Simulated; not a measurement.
With PBEsol (plane waves, PAW), Ca3BiN in the anti-perovskite structure (Pm-3m) relaxes to a = 4.844 Å. Bi has 12 nearest neighbours from 3.43 Å (cuboctahedral); N has 6 nearest neighbours from 2.42 Å (octahedral). Against the elements it lies at -1109 meV/atom, with no fitted shifts.

The Kohn–Sham gap is 0.31 eV (direct). The valence maximum lies at Γ and the conduction minimum at Γ. HSE06 on the same cell gives 1.03 eV. Gap from PBEsol with spin–orbit coupling: none (metallic).

The bulk modulus is 58.9 GPa. The relaxed-ion elastic constants in GPa are C11 = 126, C12 = 25.7, C44 = 51.7. The elastic constants imply a Debye temperature near 369 K. Perturbation theory gives ε∞ = 13.2. Born charges are Ca +2.49, Bi -3.16, N -4.31 e. Bader charges are Ca +1.30, Bi -1.93, N -1.97 e.

The first step of the workflow began from a Materials Project structure, measured or hypothetical; the Crystallography Open Database files this formula in space group No. 221, but the cells were not matched. Whether it is the stable phase at ambient conditions was not checked. The cell was relaxed with PBEsol under the symmetry of its start; its stability against distortions is not shown here. The references are the lowest solids computed at this level, not always the standard phases (solids in place of the gases). Spin–orbit coupling is left out wherever it is not named.

Potentials: the later of the program's two PAW sets.
